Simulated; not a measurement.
SiC (4H polytype, P6_3mc) at seven volumes, the unnamed program at the HSE06 level (PAW), shape and atoms relaxed at each. One row is withheld.

```
V (Å³/atom)  P (GPa)  gap on the k-mesh (eV)
-----------  -------  ----------------------
9.355          26.26                    3.19
9.663          16.21                    3.18
9.972           7.52                    3.16
10.280         -0.01                    3.15
10.588         -6.52                    3.13
10.897             ?                       ?
11.205        -17.02                    3.09
```

Task: Fit the shown pressures and predict the withheld one.

Result: P = (3/2)B₀(x^(7/2) − x^(5/2))[1 + (3/4)(B′ − 4)(x − 1)] with x = (V₀/V)^(2/3). Least squares on the six rows gives V₀ = 10.280 Å³/atom, B₀ = 233 GPa, B′ = 3.81. At V = 10.897, x = 0.9619 and P = -12.15 GPa. The run itself gave -12.15 GPa.

Task: Do the same for the gap.

Result: A parabola in y = ln(V/V₀) gives E_g = 3.15 + (-0.6)y + (-1)y² eV; at y = 0.0583 that is 3.11 eV. The run gave 3.11 eV.

The cell was relaxed with HSE06 under the symmetry of its start.

Potentials: the later of the program's two PAW sets.
